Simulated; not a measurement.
Input:

Input:
```yaml
crystal:
  lattice:
    - [1.5796089659, 0.9119876617, 5.15897]
    - [-1.5796089659, 0.9119876617, 5.15897]
    - [0.0, -1.8239753234, 5.15897]
  atoms:
    - { symbol: Ta, position: [0.75, 0.75, 0.75] }
    - { symbol: Ta, position: [0.25, 0.25, 0.25] }
    - { symbol: N, position: [0.5, 0.5, 0.5] }
    - { symbol: B, position: [0.0, 0.0, 0.0] }
kpoints:
  mp_grid: { grid: [9, 9, 9] }
basis: { xc_grid: 2 }
hamiltonian:
  xc: pbesol
  pseudopotentials: { paw: { folder: ./paw }, kind: paw }
scf:
  occupations: { method: gaussian, width: 0.05 }
relax:
  f_tol: 0.02
  max_steps: 150
  cell: {}
output: { eigenvalues: true }
```

Output (shortened):

```
basis.fft_grid_basis auto: the FFT boxes are laid along the combinations [[1, 0, -1], [0, 1, -1], [0, 0, 1]] of the cell's own vectors, 3.159, 3.159 and 5.472 …
Pseudopotential: Ta, paw, valence charge 13
Pseudopotential: N, paw, valence charge 5
Pseudopotential: B, paw, valence charge 3
Functional definition: PBEsol
Crystal: 4 atoms, lattice volume = 44.592 Å³
Basis set: ecut = 420 eV, 845 PW (Γ), FFT grids on a1−a3, a2−a3, a3, exchange–correlation on 48×48×80 points (8 copies of the dense FFT grid, shifted against one another)
Bands: 21, of which v1, the nominal top of the filled ones, is band 17 counted from 1 (16 counted from 0)
Symmetry: 12 space group operations
Space group: R-3m (ITA 166), of the structure as read, at distance tolerance 3.5e-5 Å
k-points: 85 of 729
the search or the solves at the SCF's close seem to have found levels that the self-consistency loop had missed (the run counts 1) …
SCF 1 converged in 8 iterations: F = -20149.473194 eV  dr2 = 4.05e-8
relax step   1: F+E_penalty+E_count = -20149.47319387 eV  Δ(F+E_penalty+E_count) = +0.000e0 eV  max|allowed force component| = 7.681e-1 eV/Å  Δτ_max = 0.0000 Å  P = +1.028 GPa  Ω = 44.592 Å³  (8 SCF iters, dr2 threshold 1.00e-7 eV, accepted)
Crystal: 4 atoms, lattice volume = 44.818 Å³
Basis set: ecut = 420 eV, 869 PW (Γ), FFT grids on a1−a3, a2−a3, a3, exchange–correlation on 48×48×80 points (8 copies of the dense FFT grid, shifted against one another)
SCF 2 converged in 6 iterations: F = -20149.506032 eV  dr2 = 9.70e-8
relax step   2: F+E_penalty+E_count = -20149.50603216 eV  Δ(F+E_penalty+E_count) = -3.284e-2 eV  max|allowed force component| = 1.828e-2 eV/Å  Δτ_max = 0.0392 Å  P = +0.161 GPa  Ω = 44.818 Å³  energy of the carried Pulay correction = -2.673e-4 eV  (6 SCF …
Crystal: 4 atoms, lattice volume = 44.881 Å³
SCF 3 converged in 5 iterations: F = -20149.504138 eV  dr2 = 1.54e-7
relax step   3: F+E_penalty+E_count = -20149.50413750 eV  Δ(F+E_penalty+E_count) = +1.895e-3 eV  max|allowed force component| = 1.293e-1 eV/Å  Δτ_max = 0.0076 Å  P = -0.026 GPa  Ω = 44.881 Å³  energy of the carried Pulay correction = -3.415e-4 eV  (5 SCF …
Crystal: 4 atoms, lattice volume = 44.875 Å³
SCF 4 converged in 7 iterations: F = -20149.509248 eV  dr2 = 3.24e-11
relax step   4: F+E_penalty+E_count = -20149.50924762 eV  Δ(F+E_penalty+E_count) = -3.215e-3 eV  max|allowed force component| = 3.351e-2 eV/Å  Δτ_max = 0.0000 Å  P = -0.239 GPa  Ω = 44.875 Å³  energy of the carried Pulay correction = -3.349e-4 eV  (7 SCF iters, accepted)
Crystal: 4 atoms, lattice volume = 44.836 Å³
Basis set: ecut = 420 eV, 857 PW (Γ), FFT grids on a1−a3, a2−a3, a3, exchange–correlation on 48×48×80 points (8 copies of the dense FFT grid, shifted against one another)
SCF 5 converged in 5 iterations: F = -20149.509352 eV  dr2 = 8.05e-9
relax step   5: F+E_penalty+E_count = -20149.50935194 eV  Δ(F+E_penalty+E_count) = -1.043e-4 eV  max|allowed force component| = 4.707e-3 eV/Å  Δτ_max = 0.0013 Å  P = +0.066 GPa  Ω = 44.836 Å³  energy of the carried Pulay correction = -2.892e-4 eV  (5 SCF …
Crystal: 4 atoms, lattice volume = 44.845 Å³
SCF 6 converged in 5 iterations: F = -20149.509344 eV  dr2 = 2.59e-10
relax step   6: F+E_penalty+E_count = -20149.50934404 eV  Δ(F+E_penalty+E_count) = +7.907e-6 eV  max|allowed force component| = 1.119e-4 eV/Å  Δτ_max = 0.0001 Å  P = +0.001 GPa  Ω = 44.845 Å³  energy of the carried Pulay correction = -2.996e-4 eV  (5 SCF …
Crystal: 4 atoms, lattice volume = 44.845 Å³
SCF 7 converged in 4 iterations: F = -20149.509675 eV  dr2 = 1.64e-11
relax step   7: F+E_penalty+E_count = -20149.50967538 eV  Δ(F+E_penalty+E_count) = -3.313e-4 eV  max|allowed force component| = 9.414e-5 eV/Å  Δτ_max = 0.0000 Å  P = +0.010 GPa  Ω = 44.845 Å³  stress off target by 1.91e-2 GPa  SCF on the basis re-selected at …
SCF converged after 4 iterations
Stability not checked: this state was not tested for a lower state beside it, because too few of the mixer's solves of this state at the end of the SCF gave a …
Free energy (F): -20149.509675 eV
Harris-Foulkes:  -20149.509675 eV  (|F-HF|=2.18e-11)
Internal energy: -20149.508690 eV  (E = F + TS)
E sigma→0 (E₀):  -20149.509183 eV
Entropy (-TS):   -0.000985 eV (-0.246 meV/atom)
Fermi energy:    19.245285 eV
--- Per-component energies (eV) ---
  E_band       = -150.455223
  E_kinetic    = 966.615583
  E_local      = -1164.853795  (includes V_loc(G=0)·N_el)
  E_nonlocal   = 26.695802
  E_hartree    = 418.851485
  E_xc         = -731.525909
  E_vxc        = -583.566854  (∫ρ·V_xc dr)
  E_paw        = -16561.129313  (= ΣΔE_a)
  E_vpaw       = -233.050008  (= ΣTr[D̂ρ^β])
  E_aug_tail   = 0.001063  (compensation charges beyond the density's cutoff)
  E_ewald      = -3104.633841
  E_core_change = 0.470235  (= ΣΔE_core)
  E_smearing   = -0.000985  (= −TS)
  E_closure    = 0.000000  (closes the sum)
  Σ components = -20149.509675   (vs F -20149.509675, Δ=0.00e0)
--- Forces (eV/Å), atoms counted from 1 ---
  atom   1  Ta     0.00000000     0.00000000    -0.00009414
  atom   2  Ta     0.00000000     0.00000000     0.00009414
  atom   3  N      0.00000000     0.00000000     0.00000000
  atom   4  B      0.00000000     0.00000000     0.00000000
  max |Σ_I F_I| component: 0.0 eV/Å
--- Stress (GPa, compression-positive) ---
        0.005537       0.000000       0.000000
        0.000000       0.005537       0.000000
        0.000000       0.000000       0.019066
  P = ⅓ Tr σ = 0.0100 GPa (0.100 kbar)
--- Band table (eV; the first three rows and the last of 85) ---
  k-point 0: bands = ["-49.2819", "-49.2376", "-16.2489", "-15.6125", "-15.6125", "-15.5609", "-15.5384", "-15.5384", "2.5028", "10.2652", "10.6233", "13.5963", "13.5963", "18.0546", "18.0976", "18.0976", "18.1415", "18.7787", "18.7787", "20.0701", "20.0701"]
  k-point 1: bands = ["-49.2771", "-49.2354", "-16.2180", "-15.6744", "-15.6254", "-15.6065", "-15.5699", "-15.5546", "2.6505", "10.1043", "10.9925", "13.6956", "13.7507", "16.8487", "17.1165", "17.5443", "18.0235", "19.2614", "19.3633", "20.6835", "21.2912"]
  k-point 2: bands = ["-49.2645", "-49.2304", "-16.1329", "-15.8254", "-15.7751", "-15.6573", "-15.6026", "-15.5957", "2.9948", "10.0638", "11.7438", "13.6589", "13.8850", "15.3854", "16.0269", "16.9659", "17.9472", "20.2058", "20.2240", "21.0011", "21.4670"]
  k-point 84: bands = ["-49.2616", "-49.2509", "-15.9558", "-15.8847", "-15.6481", "-15.6148", "-15.5971", "-15.5654", "2.8753", "8.8661", "13.3511", "13.9948", "14.0842", "14.7436", "16.0643", "16.5565", "18.4080", "19.3885", "20.2147", "20.7322", "20.8151"]
--- Relaxed structure (6 steps of the walk, 5 accepted, 1 SCFs on fresh bases) ---
  F+E_penalty+E_count = -20149.50967538 eV   max|allowed force component| = 9.414e-5 eV/Å   (the final SCF, on the basis selected at the relaxed cell)
  cell:  # Å, volume = 44.8451 Å³
    - [1.5800316463779835, 0.9122316963644566, 5.185525955407128]
    - [-1.5800316463779835, 0.9122316963644566, 5.185525955407128]
    - [0.0, -1.8244633927289131, 5.185525955407128]
  atoms:
    - { symbol: Ta, position: [0.747393151574171, 0.747393151574171, 0.747393151574171] }
    - { symbol: Ta, position: [0.25260684842582903, 0.25260684842582903, 0.25260684842582903] }
    - { symbol: N, position: [0.5000000000000001, 0.5000000000000001, 0.5000000000000001] }
    - { symbol: B, position: [1.1202988471403867e-19, 1.1202988471403876e-19, 1.1202988471403893e-19] }
```

Cost: around 29 core-seconds (rough) on shared cores.

The start of the workflow was typed in or built on a structure type; neither database checked (COD, Materials Project) lists it. Its standing as an ambient phase is unchecked. Symmetry was held in the PBEsol relaxation; its stability against distortions is not shown here. No spin polarisation was allowed. Scalar-relativistic: spin–orbit coupling is off unless named, which matters more the heavier the elements.

Potentials: the earlier of the program's two PAW sets. The files were generated under PBE; for other functionals the program regenerates the frozen cores, and for LDA and PBEsol the local potential too.

The program is a plane-wave DFT code.
